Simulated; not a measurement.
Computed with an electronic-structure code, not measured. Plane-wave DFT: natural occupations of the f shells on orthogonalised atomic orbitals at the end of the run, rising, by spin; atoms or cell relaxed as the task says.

```
cell
1.0
     2.2885   -8.5578    0.0000
     2.2885    8.5578    0.0000
     0.0000    0.0000    7.3299
Eu In Ir
2 8 2
Direct
  0.6252 0.3748 0.2500
  0.3748 0.6252 0.7500
  0.8141 0.1859 0.0448
  0.1859 0.8141 0.5448
  0.1859 0.8141 0.9552
  0.8141 0.1859 0.4552
  0.4346 0.5654 0.2500
  0.5654 0.4346 0.7500
  0.0000 0.0000 0.0000
  0.0000 0.0000 0.5000
  0.2809 0.7191 0.2500
  0.7191 0.2809 0.7500
```

Starting moments (μB): Eu number 1 7.43, Eu number 2 7.43; others 0.

cell charge: 0 e
spin: collinear
scf start: atoms
lower state search: off
functional: PBE
wave cutoff: 420 eV
k mesh: 8, 8, 4
k shift: 0, 0, 0 mesh steps
gaussian smearing: 0.05 eV
task: relax cell and atoms

Problem. How are the f shells occupied at the end?

Solution. 

```csv
shell atom,shell element,shell spin,shell occupation 1 (e),shell occupation 2 (e),shell occupation 3 (e),shell occupation 4 (e),shell occupation 5 (e),shell occupation 6 (e),shell occupation 7 (e)
1,Eu,up,0.95,0.96,0.97,0.97,0.97,0.98,0.98
1,Eu,down,0,0,0,0,0,0,0
2,Eu,up,0.95,0.96,0.97,0.97,0.97,0.98,0.98
2,Eu,down,0,0,0,0,0,0,0
```

Caveats: 4f shell without a U, which puts 4f levels too near the Fermi level; occupations loosely converged; open f or d shells may hold a state above the lowest.

Time and hardware: the PBE cell relaxation behind this (12 atoms in its input) took 5.7 min (wall time) on 8 threads of Arm Neoverse V2, with a peak memory of 3.5 GiB. Launch command: `dft run input.yaml --threads 8 --pin off --max-ram 14336MiB --backend cpu --events-out ev --progress --plain --runs-dir out`. The host was shared, so the time is rough. The program was a development build.
